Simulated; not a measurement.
The relaxed structure here is a generated cell of TaAs: the first start was made by placing the elements on the sites of a structure type, and the end was not matched to a known phase here, so it may be hypothetical. Known forms of TaAs include space group No. 109.

The end point of a relaxation of TaAs. Space group P6₃mc (No. 186). Calculation: PBE (plane waves to 420 eV, PAW, scalar-relativistic).

Space group P6₃mc (No. 186); a = b = 3.048 Å, c = 18.667 Å, α = β = 90.00°, γ = 120.00°

| atom | site | symmetry | x | y | z |
|---|---|---|---|---|---|
| Ta | 2a | 3m. | 0.0000 | 0.0000 | 0.4768 |
| Ta | 2b | 3m. | 0.3333 | 0.6667 | 0.2267 |
| As | 2a | 3m. | 0.0000 | 0.0000 | 0.3363 |
| As | 2b | 3m. | 0.3333 | 0.6667 | 0.0858 |

```yaml
volume_per_atom: 18.77 Å³
band_gap: zero (metallic)
Density of states at the Fermi level: about 1.3 states/eV/atom (0.05 eV Fermi–Dirac broadening, 18×18×3 k-mesh)
shortest_distances: As–Ta 2.62 Å; Ta–Ta 3.05 Å; As–As 3.05 Å
k-mesh: 18×18×3
```

Band energies at high-symmetry points (eV from the Fermi level; labels of this space group; no spin-orbit coupling), from −5 eV up to 2.7 eV:

```json
[
 {"point": "Γ", "energies": "-3.09 -2.59 -2.57 -2.36 0.32 0.32 0.35 0.35 0.36 0.36 0.38 0.38 2.09 2.09 2.35 2.35 2.37 2.37"},
 {"point": "M", "energies": "-4.13 -3.82 -3.59 -3.29 -2.48 -2.25 -2.06 -1.85 -0.42 -0.20 -0.19 -0.01 0.02 0.63 0.70 0.70"},
 {"point": "K", "energies": "-4.73 -4.73 -4.55 -4.49 -4.49 -4.43 -4.35 -4.35 -2.89 -2.80 -2.80 -2.73 -0.70 -0.70 -0.67 -0.67 -0.36 -0.25 -0.25 -0.09 1.23 1.23 2.37 2.37 2.54"},
 {"point": "A", "energies": "-2.88 -2.88 -2.41 -2.41 0.33 0.33 0.33 0.33 0.37 0.37 0.37 0.37 2.16 2.16 2.16 2.16 2.63 2.63 2.63 2.63"},
 {"point": "L", "energies": "-3.98 -3.98 -3.44 -3.44 -2.38 -2.38 -1.96 -1.96 -0.31 -0.31 0.01 0.01 0.44 0.44 0.45 0.45"},
 {"point": "H", "energies": "-4.71 -4.71 -4.55 -4.55 -4.49 -4.49 -4.31 -4.31 -2.80 -2.80 -2.80 -2.80 -0.71 -0.71 -0.67 -0.67 -0.26 -0.26 -0.24 -0.24 1.36 1.36 2.09 2.09"}
]
```

No spin polarisation in the result. A magnetic state may lie lower.

The run could not lose the symmetry of its start: the end is stationary, and may be a saddle point rather than a minimum.
